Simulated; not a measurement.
With the unnamed program at the PBE level (PAW), BeSO$_{4}$ in the tetragonal phase (I-4; S on 2a, Be on 2c, O on 8g) relaxes to a = 4.605 Å, c = 6.978 Å. S has 4 nearest neighbours from 1.49 Å (tetrahedral); Be has 4 nearest neighbours from 1.63 Å (tetrahedral); O has 2 nearest neighbours from 1.49 Å (bent). Against the elements it lies at -1.80 eV/atom, with no fitted shifts.

The Kohn–Sham gap is 6.90 eV (indirect). The valence maximum lies at N and the conduction minimum at Γ. The electron mass is 0.62 mₑ (isotropic).

An equation-of-state fit gives a bulk modulus of 315 kbar.

The workflow started from an entry of the Crystallography Open Database (COD). Whether it is the stable phase at ambient conditions was not checked. Symmetry was held in the PBE relaxation; its stability against distortions is not shown here. The references are the lowest solids computed at this level, not always the standard phases (solids in place of the gases).

Potentials: the later of the program's two PAW sets.
